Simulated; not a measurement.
AlGaN2 in space group P3m1 (No. 156; Al on 1a, Ga on 1c, N on 1c, N on 1a) at seven volumes, the unnamed program at the PBEsol level (PAW), shape and atoms relaxed at each. One row is withheld.

| V (Å³/atom) | P (GPa) | gap on the k-mesh (eV) |
|---|---|---|
| 9.942 | 22.35 | 3.50 |
| 10.270 | 13.72 | 3.27 |
| 10.598 | ? | ? |
| 10.926 | 0.00 | 2.82 |
| 11.254 | -5.43 | 2.60 |
| 11.581 | -10.09 | 2.40 |
| 11.909 | -14.07 | 2.20 |

Fit the shown pressures and predict the withheld one.

P = (3/2)B₀(x^(7/2) − x^(5/2))[1 + (3/4)(B′ − 4)(x − 1)] with x = (V₀/V)^(2/3). Least squares on the six rows gives V₀ = 10.926 Å³/atom, B₀ = 195 GPa, B′ = 4.11. At V = 10.598, x = 1.0205 and P = 6.33 GPa. The run itself gave 6.33 GPa.

Do the same for the gap.

A parabola in y = ln(V/V₀) gives E_g = 2.82 + (-7.2)y + (0)y² eV; at y = -0.0305 that is 3.04 eV. The run gave 3.04 eV.

The first step of the workflow began from a Materials Project structure, measured or hypothetical; the Crystallography Open Database copy checked does not list it. With Al and Ga taken as one species the cell has the higher symmetry P6_3mc, so it may be an ordered model of a mixed-site phase. Whether it is the stable phase at ambient conditions was not checked. Symmetry was held in the PBEsol relaxation; whether a distortion lowers the energy is not shown. Spin–orbit coupling is left out wherever it is not named.

Potentials: the later of the program's two PAW sets.
